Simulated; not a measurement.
Ge$_{2}$Sb$_{2}$Te$_{5}$:
```
CELL_PARAMETERS angstrom
      4.28801     0.00000     0.00000
     -2.14401     3.71353     0.00000
      0.00000     0.00000    55.00000
ATOMIC_POSITIONS crystal
  Ge 0.66667 0.33333 0.46843
  Sb 0.00000 0.00000 0.40054
  Te 0.00000 0.00000 0.50000
  Te 0.33333 0.66667 0.43761
  Te 0.66667 0.33333 0.36957
  Ge 0.33333 0.66667 0.53157
  Sb 0.00000 0.00000 0.59946
  Te 0.66667 0.33333 0.56239
  Te 0.33333 0.66667 0.63043
```
The layer is periodic in x and y and isolated along z.

Relaxed with PBE. PBE (plane waves, PAW) gives a gap of 0.73 eV.

**Question.** What gap does HSE06 give on the same cell (PAW)?

**Answer.** 1.05 eV, 0.32 eV more. The hybrid was solved on a coarser mesh, at Γ, M and K, and at the k-points of PBE's band edges; its gap is the smallest among all of these.

```tsv
k	v1 PBE	c1 PBE	v1 HSE06	c1 HSE06
Γ	-0.17	0.80	?	?
M	-0.45	0.97	-0.42	1.32
K	-0.47	1.51	?	?
```

**Question.** Top valence (v1) and lowest conduction level (c1) in eV from each method's valence maximum (which need not be a listed point): supply the withheld HSE06 values.

**Answer.** 
- Γ, v1 HSE06: -0.06
- Γ, c1 HSE06: 1.15
- K, v1 HSE06: -0.56
- K, c1 HSE06: 1.89

Cost on shared cores: the PBE run (SCF on a 12×12×1 mesh, then bands and DOS) roughly 11 core-minutes, the HSE06 run (SCF on 6×6×1, then a few points) about 50 core-minutes (a rough figure); the tasks are unlike.

Space group P-3m1. The layer was cut from a bulk crystal (Materials Project mp-1224375); whether it exists free-standing was not checked. The cell was relaxed with PBE under the symmetry of its start; whether a distortion lowers the energy is not shown. Scalar-relativistic: spin–orbit coupling is off unless named, which matters more the heavier the elements.

Potentials: the later of the program's two PAW sets.
